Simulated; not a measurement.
**Fields on a plane of layered GeAs (space group C2/m)**

```xyz
12
Lattice="7.6153 -1.9120 0.0000 7.6153 1.9120 0.0000 -1.5228 0.0000 9.2687" Properties=species:S:1:pos:R:3 pbc="T T T"
Ge     8.1250     0.0000     8.5860
Ge     5.5828     0.0000     0.6827
Ge    10.1927     0.0000     7.2682
Ge     3.5151     0.0000     2.0005
Ge     0.1583     0.0000     5.4592
Ge    13.5495     0.0000     3.8095
As    -0.8229     0.0000     7.7494
As    14.5307     0.0000     1.5193
As     4.1239     0.0000     7.4850
As     9.5839     0.0000     1.7837
As     9.2818     0.0000     4.9865
As     4.4260     0.0000     4.2822
```

The slice is a (100) plane (indices of the conventional cell) through the point (0.648, 0.648, 0.192) (fractional), spanned by u = [1 -1 0] and v = [001] in vectors of this cell: u (3.82 Å) and v (9.39 Å, at 90° to u). It covers one period; positions are fractions (u, v).

Atoms on it: As at (0.00, 0.00); As at (0.00, 0.34), 0.2 Å off the plane. Other atoms lie within 1 Å of the plane.

Computed with PBEsol (plane waves to 420 eV, PAW, scalar-relativistic). k mesh 7×7×3. Inside the PAW spheres the values are not all-electron values, and peaks at nuclei hang on which shells count as valence. GeAs is known as a layered crystal in this space group. The cell and atoms here are computed ones, relaxed with its symmetry unable to fall.

```
v \ u  0.00   0.15  0.31  0.46  0.62  0.77  0.92
-----  ----  -----  ----  ----  ----  ----  ----
0.88   -2.0    1.2   4.9   5.9   5.6   3.4  -0.9
0.75      x      x   1.2   5.6   4.5     x     x
0.62   -1.4    1.7   5.1   6.0   5.8   3.8  -0.4
0.50    3.8    4.6   4.7   3.7   4.2   4.9   4.1
0.38      x      x   0.3   1.6   1.9     x     x
0.25      x  <-2.0   4.8   6.2   5.8   2.4     x
0.12    0.8    3.1   5.7   6.3   6.1   4.7   1.6
0.00      x      x   0.1   4.5   3.6     x     x
```

Values: electrostatic potential energy of an electron, from the cell's mean, in eV. Points within 1 Å of a nucleus are blanked (x), as the pseudised field means little there. Values under -2 eV are set to -2. The zero, the cell's mean, hangs on the PAW cores.

```
v \ u  0.00  0.15  0.31  0.46  0.62  0.77  0.92
-----  ----  ----  ----  ----  ----  ----  ----
0.94    0.5  -0.1  -0.7  -1.1  -0.9  -0.4   0.3
0.84   -0.3  -0.5  -1.0  -1.4  -1.2  -0.7  -0.3
0.75    1.2   0.1  -0.7  -1.1  -1.0  -0.4   0.8
0.66   -0.2  -0.4  -0.9  -1.1  -1.0  -0.7  -0.3
0.56   -0.8  -1.0  -1.2  -1.2  -1.2  -1.1  -0.9
0.47   -0.6  -0.7  -0.8  -0.8  -0.8  -0.7  -0.6
0.38    1.1   0.2  -0.4  -0.7  -0.6  -0.2   0.8
0.28    0.5  -0.1  -0.7  -1.1  -1.0  -0.4   0.3
0.19   -0.8  -1.0  -1.4  -1.7  -1.6  -1.2  -0.9
0.09   -0.2  -0.4  -0.9  -1.3  -1.2  -0.7  -0.3
0.00    1.5   0.5  -0.5  -0.9  -0.8  -0.2   1.3
```

Values: log₁₀ of the valence density in e/Å³. The scale is logarithmic, as a density can span decades between atoms and voids.
